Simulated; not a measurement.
**Question.** Each is relaxed and computed with an electronic-structure code at the HSE06 level (PAW). Which is the only one with a gap?
(A) ZrSi, rock salt
(B) NiO, rock salt
(C) HfSi, rock salt
(D) SiNi3, Cu3Au type

**Answer.** B, NiO, rock salt. NiO: gap 4.51 eV (indirect); SiNi3: metal; HfSi: metal; ZrSi: metal. Spin orders computed, not proven ground states: NiO, rock salt antiferromagnetic. Constructed cells (a structure type filled with these elements, in neither database checked): HfSi, rock salt; ZrSi, rock salt. Began spin-polarised and lost the moments: SiNi3, Cu3Au type. All cells were relaxed under the symmetry of their starts (and spin orders); stability against distortions was not tested throughout. Rows with no word on spin ran without spin polarisation. Scalar-relativistic: spin–orbit coupling is off unless named, which matters more the heavier the elements.

Potentials: the later of the program's two PAW sets.
